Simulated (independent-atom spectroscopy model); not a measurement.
**Data sheet for LiMoP₂O₇ from an independent-atom model**

Density 3.157 g/cm³ (from a DFT-relaxed cell); formula mass 277 g/mol; mass fractions Li 2.5 %, Mo 34.7 %, P 22.4 %, O 40.5 %.

**Photon attenuation.** Computed as the mass-weighted sum of elemental attenuation coefficients from the Elam tables.

| hν (keV) | μ/ρ (cm²/g) | half-value layer (mm) | photo (%) | coherent (%) | incoherent (%) |
| --- | --- | --- | --- | --- | --- |
| 1.72 | 1011 | 0.00217 | 99.7 | 0.3 | 0.0 |
| 9.59 | 46.20 | 0.0475 | 97.4 | 2.3 | 0.2 |
| 50 | 2.640 | 0.832 | 90.4 | 4.2 | 5.4 |
| 100 | 0.4875 | 4.50 | 65.7 | 6.8 | 27.5 |
| 140.5 | 0.2605 | 8.43 | 45.1 | 6.8 | 48.0 |
| 150 | 0.2359 | 9.31 | 41.1 | 6.7 | 52.2 |
| 170 | 0.1987 | 11.0 | 33.7 | 6.3 | 60.0 |
| 300 | 0.1170 | 18.8 | 11.1 | 3.6 | 85.3 |
| 356 | 0.1049 | 20.9 | 7.7 | 2.9 | 89.4 |

**Electron-excited X-ray lines.** Calculated thin-foil intensities (RBEB ionisation, xraylib yields and rates) for an ideal detector. Only a fixed set of main lines is modelled (Kα, Kβ; from Sc Lℓ, Lη, Lα, Lβ1-4,6,15, Lγ1-3; from Gd Mα and Mβ, which are rough), and Siegbahn partners within 80 eV are merged at their weighted mean. Lines under 0.5 % are left out.

Conditions: 200 keV beam, spectrum up to 20 keV.

```tsv
energy (keV)	assignment	relative intensity
0.525	O Kα1,2	100.0
2.010	P Kα1,2	49.9
2.016	Mo Lℓ	1.2
2.136	P Kβ1,3	2.2
2.293	Mo Lα1,2	30.4
2.395	Mo Lβ1	10.9
2.467	Mo Lβ3,4	2.4
2.518	Mo Lβ2,15	1.0
17.374	Mo Kα2	4.6
17.479	Mo Kα1	8.8
19.601	Mo Kβ1,3	2.2
```

**Core-loss edges.** Calculated core-loss signals from Born partial cross sections, each subshell integrated from its own tabulated edge; fine structure, white lines and giant resonances are missing. The tabulated P 2p energy lies about 5 eV above that of elemental phosphorus, near the values of phosphates. Listed are K, p, d and f edges from 35 to 3200 eV; where a pair is split by more than 0.35 of the window only the lower edge is given, and overlap of windows is ignored.

Conditions: 100 keV beam, collection semi-angle 20 mrad, window 50 eV.

| edge (eV) | assignment | relative intensity | cross section (b) |
| --- | --- | --- | --- |
| 36 | Mo N2,3 | 100.0 | 177000 |
| 55 | Li K | 48.6 | 85700 |
| 135 | P L2,3 | 67.0 | 59200 |
| 228 | Mo M4,5 | 8.0 | 14200 |
| 394 | Mo M3 | 0.97 | 1710 |
| 532 | O K | 4.8 | 1200 |
| 2146 | P K | 0.032 | 28.0 |
| 2520 | Mo L3 | 0.021 | 36.5 |

**X-ray fluorescence.** Calculated with the Sherman equation for a thick sample under monochromatic light: primary fluorescence only, ideal detector. Only a fixed set of main lines is modelled (Kα, Kβ; from Sc Lℓ, Lη, Lα, Lβ1-4,6,15, Lγ1-3; from Gd Mα and Mβ, which are rough), and Siegbahn partners within 80 eV are merged at their weighted mean. Lines under 1 keV or 0.3 % are left out.

Conditions: 12 keV photons, incidence 45°, take-off 45° from the surface.

```
energy (keV)  assignment  relative intensity  depth (μm)
       2.010     P Kα1,2               100.0         3.2
       2.016       Mo Lℓ                 4.3         3.2
       2.120       Mo Lη                 1.4         3.7
       2.136     P Kβ1,3                 5.2         3.7
       2.293    Mo Lα1,2                83.6         2.4
       2.395      Mo Lβ1                33.0         2.7
       2.458      Mo Lβ6                0.64         2.9
       2.467    Mo Lβ3,4                16.3         2.9
       2.518   Mo Lβ2,15                 3.5         3.0
       2.623      Mo Lγ1                0.85         2.0
       2.831    Mo Lγ2,3                 1.8         2.0
```

The depth is the 1/e sampling depth of each line in this geometry.
